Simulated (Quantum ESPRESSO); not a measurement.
```cif
data_Al2As2
_chemical_formula_sum 'Al2 As2'
_space_group_name_H-M_alt 'P 1'
_space_group_IT_number 1
_cell_length_a 4.00439
_cell_length_b 4.00439
_cell_length_c 6.57656
_cell_angle_alpha 90.000
_cell_angle_beta 90.000
_cell_angle_gamma 120.000
loop_
_space_group_symop_operation_xyz
  'x, y, z'
loop_
_atom_site_label
_atom_site_type_symbol
_atom_site_fract_x
_atom_site_fract_y
_atom_site_fract_z
_atom_site_occupancy
Al1 Al 0.33333 0.66667 0.00071 1
Al2 Al 0.66667 0.33333 0.50071 1
As1 As 0.33333 0.66667 0.37529 1
As2 As 0.66667 0.33333 0.87529 1
```

Cell and atoms were relaxed with PBEsol from Materials Project entry mp-8881, within its symmetry.

### Question
What does PBE (Quantum ESPRESSO, PseudoDojo norm-conserving, 84 Ry, without SOC) give for the electronic structure near the Fermi level?

### Answer
The PBE gap is indirect, 1.71 eV, from Γ to 25 % of the way from L to M; the smallest direct gap is 1.78 eV. Spin-orbit splittings are left out.

This is not the ordinary phase of the substance; no match was found in the copy of COD used, and its stability was not checked.
